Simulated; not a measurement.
According to DFT-r²SCAN with PAW potentials, Ge in the hexagonal phase (P6_3/mmc; Ge on 4e, Ge on 4f) relaxes to a = 4.003 Å, c = 13.145 Å. Ge on 4e has 4 nearest neighbours from 2.45 Å (tetrahedral); Ge on 4f has 4 nearest neighbours from 2.45 Å (tetrahedral).

The Kohn–Sham gap is 0.27 eV (smallest direct gap 0.27 eV). The valence maximum lies at Γ and the conduction minimum on the Γ–A line, 9 % of the way from Γ (2 equivalent valleys).

The first step of the workflow began from a Materials Project structure, measured or hypothetical; the Crystallography Open Database copy checked does not list it. It is not the phase usual at ambient conditions (space group No. 227). The cell was relaxed with r²SCAN under the symmetry of its start; whether a distortion lowers the energy is not shown. Scalar-relativistic: spin–orbit coupling is off unless named, which matters more the heavier the elements.

Potentials: the later of the program's two PAW sets.
